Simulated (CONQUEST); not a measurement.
Band structure of SiC (F-43m, 8 atoms in the cell; from Materials Project mp-8062).

```
CELL_PARAMETERS angstrom
      4.35399     0.00000     0.00000
      0.00000     4.35399     0.00000
      0.00000     0.00000     4.35399
ATOMIC_POSITIONS crystal
  Si 0.25000 0.25000 0.75000
  Si 0.25000 0.75000 0.25000
  Si 0.75000 0.25000 0.25000
  Si 0.75000 0.75000 0.75000
  C  0.00000 0.00000 0.00000
  C  0.00000 0.50000 0.50000
  C  0.50000 0.00000 0.50000
  C  0.50000 0.50000 0.00000
```

All values come from this method and carry its errors: PBE, numerical atomic orbitals double-zeta with polarisation (the shipped basis), PseudoDojo norm-conserving potentials made for PBE run with CONQUEST.

Settings: basis = DZP; Diag.MPMeshX, Y, Z = 4 4 4; potentials = PseudoDojo norm-conserving PBE; Grid.GridCutoff = 140 Ha; DM.SolutionMethod = diagon; Diag.SmearingType = 1; Diag.kT = 0.000735 Ha; Diag.GammaCentred = true; Diag.MPOrder = 0; minE.SCTolerance = 1.0e-06; SC.MaxIters = 100; SC.LinearMixingFactor = 0.3; AtomMove.TypeOfRun = static.

The program uses no crystal symmetry, so grid and mesh can part values that symmetry would make equal. The atom-centred basis is finite, which shifts total energies, pressures and gaps against plane waves. The structure comes from a collection of computed structures, made at another level of theory; the collection holds predicted forms beside known ones.

**Question.** Predict the gap along the standard path.

**Answer.** The gap along the path of this cell's zone is 1.31 eV.

Points are given in units of this cell's reciprocal vectors. Levels in eV from the top of the valence band on the SCF mesh, bands 13 to 17:
| point | 13 | 14 | 15 | 16 | 17 |
|---|---|---|---|---|---|
| Γ (0 0 0) | -3.22 | 0.00 | 0.00 | 0.00 | 1.31 |
| X (0 0.5 0) | -1.96 | -1.96 | -1.96 | -1.96 | 4.08 |
| M (0.5 0.5 0) | -1.20 | -1.20 | -1.20 | -1.20 | 5.59 |
| R (0.5 0.5 0.5) | -1.04 | -1.04 | -1.04 | -1.04 | 5.62 |

Higher empty bands are left out: an atom-centred basis made for the valence describes them poorly.

The labels belong to the zone of the cell as typed, which is larger than the primitive one, so the bands are folded: a gap that looks direct here can be indirect in the primitive zone.
